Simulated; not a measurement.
Rb₂O (anti-fluorite)

```
Rb2O
1.0
   -2.36408     2.36622     3.34483
    2.36408    -2.36622     3.34483
    2.36408     2.36622    -3.34483
Rb O
2 1
Cartesian
  2.36408   0.00000   1.67250
  0.00000   2.36622   1.67233
  0.00000   0.00000   0.00000
```

The volume is varied about the relaxed value V₀ at fixed cell shape. The atoms relax within the cell's symmetry.

These are PBEsol (plane waves to 420 eV, PAW, scalar-relativistic) values and carry that method's errors. k mesh 10×10×10 (Γ-centred), Fermi-Dirac smearing 0.05 eV. The energy includes the smearing's −TS. Left out: the 2 most compressed of 9 points. Rb2O was relaxed with its symmetry unable to fall. The relaxation of Rb2O began in Pnnm and ended in this group. The zero of ΔE is the relaxed starting cell.

Q: Give the computed ΔE (meV/atom) at V/V₀ = 0.970, 0.985, 1.015, 1.030, 1.045, 1.060.

A: 
```
V/V₀   ΔE (meV/atom)
-----  -------------
0.970            2.0
0.985            0.5
1.015            0.5
1.030            1.8
1.045            3.9
1.060            6.8
```

(A scan under strain: stresses follow from slopes of the energy per volume, elastic moduli from its curvatures.)
